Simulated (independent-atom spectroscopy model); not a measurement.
# X-ray reflectivity of Ru / Si

Calculated: specular X-ray reflectivity by Parratt recursion with Névot-Croce roughness and Henke factors; no beam divergence or background; θ is the grazing angle of incidence, not 2θ. Photon energy 8047.8 eV; layers from the top.

| layer | density (g/cm³) | thickness (nm) | roughness of its top (nm) |
| --- | --- | --- | --- |
| Ru | 11.42 | 1.68 | 0.23 |
| Si | 2.33 | substrate | 0.56 |

| θ (°) | log₁₀ R |
| --- | --- |
| 0.1 | -0.02 |
| 0.15 | -0.03 |
| 0.2 | -0.06 |
| 0.25 | -0.46 |
| 0.3 | -0.73 |
| 0.35 | -0.92 |
| 0.4 | -1.07 |
| 0.45 | -1.20 |
| 0.5 | -1.31 |
| 0.55 | -1.42 |
| 0.6 | -1.52 |
| 0.65 | -1.61 |
| 0.7 | -1.70 |
| 0.75 | -1.79 |
| 0.8 | -1.87 |
| 0.85 | -1.96 |
| 0.9 | -2.04 |
| 0.95 | -2.12 |
| 1 | -2.20 |
| 1.05 | -2.28 |
| 1.1 | -2.36 |
| 1.15 | -2.44 |
| 1.2 | -2.52 |
| 1.25 | -2.60 |
| 1.3 | -2.68 |
| 1.35 | -2.76 |
| 1.4 | -2.85 |
| 1.45 | -2.93 |
| 1.5 | -3.01 |
| 1.55 | -3.10 |
| 1.6 | -3.18 |
| 1.65 | -3.27 |
| 1.7 | -3.35 |
| 1.75 | -3.44 |
| 1.8 | -3.53 |
| 1.85 | -3.62 |
| 1.9 | -3.70 |
| 1.95 | -3.79 |
| 2 | -3.87 |
| 2.05 | -3.96 |
| 2.1 | -4.04 |
| 2.15 | -4.11 |
| 2.2 | -4.19 |
| 2.25 | -4.26 |
| 2.3 | -4.33 |
| 2.35 | -4.39 |
| 2.4 | -4.45 |
| 2.45 | -4.50 |
| 2.5 | -4.55 |
| 2.55 | -4.59 |

The reflectivity stays below one half from 0.25° on. Away from its ends the grid shows no minima deeper than 0.02 in log₁₀ R, and log₁₀ R is -4.6 at 2.55°.
